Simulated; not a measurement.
# A decomposition energy, worked out: YAl3N4

Level of theory: DFT PBE, scalar-relativistic, plane waves, PAW. All cells share a 420 eV cutoff and Γ-centred k meshes spaced at most about 0.3 Å⁻¹ (2π included). No spin polarisation.

The zero of energy is the elements' standard structures at the same level (N₂ as a molecule); no fitted shifts are applied.

All energies are static (0 K, no zero-point motion).

A trial structure of YAl3N4 (reached from: Y and Al ordered on rock salt sites; relaxed: space group Pm-3m (No. 221), a = 4.387 Å) has a formation energy of -0.874 eV/atom. At its composition the lowest mixture among the elements and 9 reference phases computed alike (others may be missing) consists of these:

```json
{"phase": "AlN (P6_3mc)", "source": "COD", "ΔE_f (eV/atom)": "-1.368"}
{"phase": "YN (Fm-3m)", "source": "textbook type", "ΔE_f (eV/atom)": "-1.699"}
```

Question: Write the balanced decomposition and find its energy per atom, per formula unit and per mole of formula units.

Answer: Balancing Y, Al and N gives YAl3N4 → 3 AlN + YN. The left side holds 8 atoms, and the products take 6/8 (AlN) and 2/8 (YN) of them. The mixture therefore lies at 6/8 × (-1.368) + 2/8 × (-1.699) = -1.451 eV/atom. The reaction energy is -1.451 − (-0.874) = -0.577 eV/atom. Times 8 atoms that is -4.616 eV per YAl3N4, and times 96.485 it is -445 kJ per mole of YAl3N4. Decomposition is downhill, so the trial structure is unstable against this mixture.
